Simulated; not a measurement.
Monolayer Sc2CS2 (M2XT2 MXene (fcc sites)-type, P-3m1 in the vacuum cell, 5 atoms) under equal strain ε along x and y, atoms relaxed, PBE in a plane-wave PAW code. Strained cells keep size and symmetry, so buckling is not allowed; words on stability below refer to the unstrained layer.

```
ε (%)  tension xx (N/m)
-----  ----------------
-4                -2.75
-2                -2.20
0                  0.00
2                  0.90
4                     ?
```

Task: Fit the shown tensions and predict the withheld one.

Result: A parabola gives σ = -0.44 + 70.1ε + (219)ε² N/m, whose slope estimates C11 + C12. At ε = 0.04 that is 2.71 N/m. The run itself gave 2.22 N/m.

The layer was typed in or built on a layer type; whether it exists free-standing was not checked. Symmetry was held in the PBE relaxation; its stability against distortions is not shown here. No spin polarisation was allowed.

Potentials: the later of the program's two PAW sets.
